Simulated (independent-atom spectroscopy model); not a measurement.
Calculated thin-foil intensities (RBEB ionisation, xraylib yields and rates) for an ideal detector. Only a fixed set of main lines is modelled (Kα, Kβ; from Sc Lℓ, Lη, Lα, Lβ1-4,6,15, Lγ1-3; from Gd Mα and Mβ, which are rough), and Siegbahn partners within 80 eV are merged at their weighted mean. Lines under 0.5 % are left out. Conditions: 200 keV beam, spectrum up to 20 keV.

Q: Which composition gives this spectrum?

```csv
energy (keV),relative intensity
0.743,1.0
0.851,13.6
0.868,3.7
0.940,0.72
0.957,5.2
0.984,2.2
1.098,100.0
1.125,45.5
1.193,5.6
4.453,1.1
5.031,28.2
5.489,12.5
5.497,1.9
5.593,2.8
5.851,4.6
6.327,2.1
6.610,1.1
7.472,14.5
8.265,2.0
9.243,92.1
10.263,12.9
```

In this model the signal per atom, relative to the largest, is 1.00 for the peak at 7.472, 0.983 for the peak at 1.098, 0.972 for the peak at 5.031.

A. Pr₂GaNi₂
B. Pr₂Ga₇Ni
C. PrGa₂Ni₃
D. Pr₃Ga₂Ni₂

A: B. Assignments: 0.743 Ni Lℓ, 0.851 Ni Lα1,2, 0.868 Ni Lβ1, 0.940 Ni Lβ3,4, 0.957 Ga Lℓ, 0.984 Ga Lη, 1.098 Ga Lα1,2, 1.125 Ga Lβ1, 1.193 Ga Lβ3,4, 4.453 Pr Lℓ, 5.031 Pr Lα1,2, 5.489 Pr Lβ1, 5.497 Pr Lβ4, 5.593 Pr Lβ3, 5.851 Pr Lβ2,15, 6.327 Pr Lγ1, 6.610 Pr Lγ2,3, 7.472 Ni Kα1,2, 8.265 Ni Kβ1,3, 9.243 Ga Kα1,2, 10.263 Ga Kβ1,3. Intensity over signal per atom gives Ni 14.5/1.00 ≈ 15, Ga 100.0/0.983 ≈ 100, Pr 28.2/0.972 ≈ 29, in the ratio 1 : 7 : 2.
